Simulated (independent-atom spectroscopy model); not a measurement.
# X-ray reflectivity of LiF / TiO₂ / In₂O₃ / Nb / Si

Calculated: specular X-ray reflectivity by Parratt recursion with Névot-Croce roughness and Henke factors; no beam divergence or background; θ is the grazing angle of incidence, not 2θ. Photon energy 8047.8 eV; layers from the top.

```
layer  density (g/cm³)  thickness (nm)  roughness of its top (nm)
  LiF             2.25            6.64                       0.88
 TiO₂             4.19            15.3                       0.22
In₂O₃             6.43            25.6                       0.91
   Nb             8.28            7.87                       0.99
   Si             2.33       substrate                       0.63
```

(θ (°), log₁₀ R): (0.070, 0.00), (0.090, 0.00), (0.110, -0.01), (0.130, -0.01), (0.150, -0.01), (0.170, -0.01), (0.190, -0.02), (0.210, -0.02), (0.230, -0.03), (0.250, -0.05), (0.270, -0.08), (0.290, -0.17), (0.310, -0.42), (0.330, -1.02), (0.350, -0.95), (0.370, -1.72), (0.390, -1.07), (0.410, -1.17), (0.430, -2.02), (0.450, -1.86), (0.470, -1.34), (0.490, -1.53), (0.510, -2.38), (0.530, -2.08), (0.550, -2.08), (0.570, -2.96), (0.590, -2.18), (0.610, -1.97), (0.630, -2.41), (0.650, -2.82), (0.670, -2.22), (0.690, -2.26), (0.710, -3.00), (0.730, -3.21), (0.750, -2.65), (0.770, -2.94), (0.790, -4.08), (0.810, -2.81), (0.830, -2.61), (0.850, -2.98), (0.870, -5.08), (0.890, -3.10), (0.910, -2.79), (0.930, -2.93), (0.950, -3.42), (0.970, -3.86), (0.990, -3.54), (1.010, -3.41), (1.030, -3.51), (1.050, -3.78)

The reflectivity stays below one half from 0.31° on. Away from its ends the grid shows 10 minima deeper than 0.02 in log₁₀ R, and log₁₀ R is -3.8 at 1.05°. Above the critical angle this step would barely resolve the fastest fringes.
